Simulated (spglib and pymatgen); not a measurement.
## CeRh3 in Pm-3m

```cif
data_CeRh3
_chemical_formula_sum 'Ce1 Rh3'
_space_group_name_H-M_alt 'Pm-3m'
_space_group_IT_number 221
_space_group_name_Hall '-P 4 2 3'
_cell_length_a 4.03665
_cell_length_b 4.03665
_cell_length_c 4.03665
_cell_angle_alpha 90.000
_cell_angle_beta 90.000
_cell_angle_gamma 90.000
loop_
_atom_site_label
_atom_site_type_symbol
_atom_site_symmetry_multiplicity
_atom_site_Wyckoff_symbol
_atom_site_fract_x
_atom_site_fract_y
_atom_site_fract_z
_atom_site_occupancy
Ce1 Ce 1 a 0.00000 0.00000 0.00000 1
Rh1 Rh 3 c 0.00000 0.50000 0.50000 1
```

**Question.** Decompose the zone-centre vibrations into irreducible representations and say which are IR or Raman active.

**Answer.** Point group m-3m, 4 atoms in the primitive cell, 12 modes. Γ = 3T1u + T2u. Acoustic: T1u. IR active: 2T1u. Raman active: none. Silent: T2u. (Labels as in phonopy's character tables, standard setting.)

**Question.** Can this crystal be polar, piezoelectric or chiral, and how many independent tensor components has it?

**Answer.** Point group: m-3m
Centre of inversion: yes
Chiral (Sohncke) group: no
Spontaneous polarisation: forbidden
Dielectric tensor: 1 independent; non-zero ε11, ε22, ε33
Piezoelectric tensor: all zero
Elastic tensor: 3 independent; non-zero C11, C12, C13, C22, C23, C33, C44, C55, C66

(Cartesian frame: a along x, b in the xy plane; Voigt indices.)

Structure: Materials Project mp-1518, relaxed with DFT. (spglib and pymatgen; tolerance 0.01 Å.)
